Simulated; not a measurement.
**87Sr NMR of the central transition in Sr2LaSbO6**

Cell: a computed structure from the Materials Project (it need not be an observed phase), atoms as given.

```cif
data_Sr2LaSbO6
_symmetry_space_group_name_H-M 'Pn-3:1'
_symmetry_Int_Tables_number 201
_cell_length_a 8.5399
_cell_length_b 8.5399
_cell_length_c 8.5399
_cell_angle_alpha 90.000
_cell_angle_beta 90.000
_cell_angle_gamma 90.000
loop_
_atom_site_label
_atom_site_type_symbol
_atom_site_symmetry_multiplicity
_atom_site_Wyckoff_symbol
_atom_site_fract_x
_atom_site_fract_y
_atom_site_fract_z
Sr1 Sr 2 a 0.5000 0.5000 0.5000
Sr3 Sr 6 d 0.0000 0.0000 0.5000
La La 4 c 0.7500 0.7500 0.7500
Sb Sb 4 b 0.2500 0.2500 0.2500
O O 24 h 0.2144 0.2930 0.4798
```

One atom of each set is listed.

Computed with an electronic-structure code: DFT, PBE, plane waves and PAW, scalar-relativistic, 420 eV cutoff, Γ-centred 3×3×3 k-points, Fermi–Dirac smearing 0.02 eV.

87Sr has I = 9/2 and Q = 305.0 mb (Pyykkö 2018); at 21.1 T its Larmor frequency is ν₀ = 39.1 MHz. Only the quadrupole interaction is simulated: positions count from each site's isotropic chemical shift, and shift anisotropy, dipolar and J coupling are left out, though they dominate static lines narrower than about 10 kHz.

Task: Give C_Q, η, the quadrupolar product P_Q = |C_Q|(1 + η²/3)^½, the second-order isotropic shift and the breadth of the pattern (static powder) for each Sr site.

Result: 

```
site                        first shell  C_Q (MHz)     η  P_Q (MHz)  δ_QIS (ppm)  breadth (kHz)
 Sr1                     12 O at 3.02 Å          0     –          0            0              0
 Sr3  4 O at 2.55 Å; also 4 O at 3.11 Å        101  0.05        101        -9301           1969
```

δ_QIS = −(ν_Q²/30ν₀²)[I(I+1) − 3/4](1 + η²/3) × 10⁶ ppm with ν_Q = 3|C_Q|/[2I(2I−1)]; it falls as 1/B₀² in ppm, and the breadth as 1/B₀ in kHz.

Sr1 sits on a cubic site, where every gradient vanishes.

Without spin–orbit coupling (the program notes it for Sr) the gradients can shift by some per cent, and by up to a factor of two, as the program warns.

Timing: the run behind this (40 atoms in its input) needed 36 s of wall time on one thread of Intel Xeon 6975P-C (Granite Rapids). The command was `dft run input.yaml --threads 1 --pin off --max-ram 2560MiB --backend cpu --events-out ev --progress --plain --runs-dir out`. The host was shared, so the time is rough. The program was a development build.
